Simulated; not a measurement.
## rocksalt-structured AcSe

The computed numbers are results of PBE, scalar-relativistic (no spin polarisation) in a plane-wave PAW code at 600 eV, Γ-centred 10×10×10 mesh, 0.05 eV Gaussian smearing. The datasets are the program's generated set soft_2.

```
Ac Se
1.0
     0.00000    3.15713    3.15713
     3.15713    0.00000    3.15713
     3.15713    3.15713    0.00000
Ac Se
1 1
Direct
  0.50000 0.50000 0.50000
  0.00000 0.00000 0.00000
```

The cell came from substitution into a structure type; whether the compound takes it is for experiment to say.

The cell above was scaled in volume, its shape and atoms being fixed by the lattice's symmetry. Energies are counted from the cell above.

| V (Å³/atom) | ΔE (meV/atom) | P from the stress (GPa) |
| --- | --- | --- |
| 29.738 | 21.57 | 4.17 |
| 30.210 | 11.12 | 2.93 |
| 30.839 | 2.71 | 1.39 |
| 31.469 | 0.00 | 0.03 |
| 32.098 | 2.33 | -1.17 |
| 32.727 | 8.99 | -2.15 |
| 33.671 | 25.46 | -3.46 |
| 34.615 | 49.56 | -4.68 |

Question: Do the energies and the pressures agree? Compare −ΔE/ΔV between neighbouring points (1 meV/Å³ = 0.1602 GPa) with the mean of their pressures.

Answer: 
```csv
interval (Å³/atom),−ΔE/ΔV (GPa),mean P (GPa)
29.74 to 30.21,3.5,3.5
30.21 to 30.84,2.1,2.2
30.84 to 31.47,0.7,0.7
31.47 to 32.10,-0.6,-0.6
32.10 to 32.73,-1.7,-1.7
32.73 to 33.67,-2.8,-2.8
33.67 to 34.62,-4.1,-4.1
```
They differ by 0.04 GPa at most.

Question: What do the two routes give for V0, B0 and B0′?

Answer: A third-order Birch–Murnaghan fit of the energies: V0 = 31.49 Å³/atom, B0 = 63 GPa, B0′ = 5.5. A polynomial of P in ln V, with B = −dP/d ln V at P = 0: V0 = 31.49 Å³/atom, B0 = 62 GPa, B0′ = 5.7.

B0·V0 = 62.6 GPa × 31.49 Å³ = 12.31 eV/atom sets the scale: near the minimum ΔE ≈ ½ B0 V0 x², with x = V/V0 − 1, and a pressure of 0.6 GPa squeezes the volume by about 1 %. At the ends of the curve: x = −5.6 % predicts 19.0 meV/atom and the run gives 21.6; x = +9.9 % predicts 60.8 meV/atom and the run gives 49.6. The curve is steeper than the parabola on the compressed side and flatter on the expanded side: the bulk modulus rises with pressure.

Spin–orbit coupling, which matters for such heavy elements, is left out. The cell is a metal with an odd number of electrons, and spin polarisation wasn't tried.

Cost: 8 of the runs behind this (PBE single point; inputs of 2 atoms) took 2.2 to 11 s of wall time each (median 2.4 s), on 2 threads of Intel Xeon 6975P-C (Granite Rapids). Launch command: `dft run input.yaml --threads 2 --pin off --max-ram 3072MiB --backend cpu --events-out ev --progress --plain --runs-dir out`. The hosts were shared, so the times are rough. The program was a development build.
